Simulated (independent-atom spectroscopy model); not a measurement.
Calculated by the mixture rule from the Elam, Ravel and Sieber tables (narrow beam). Densities come from database cells, mostly DFT-relaxed, and some compounds are hypothetical. Photon energy 30 keV.

Question: Order these materials by narrow-beam half-value layer (mm), smallest first.
A. HfCo (12.447 g/cm³)
B. NdAs₁₂Os₄ (9.526 g/cm³)
C. Ho₆AgGe₂S₁₄ (5.786 g/cm³)
D. PtPb (15.655 g/cm³)
E. CeSi₂Rh (6.749 g/cm³)
F. CsTe₂O₆ (5.694 g/cm³)

Answer: D (0.0156), A (0.0309), B (0.0387), E (0.0605), C (0.0853), F (0.178).
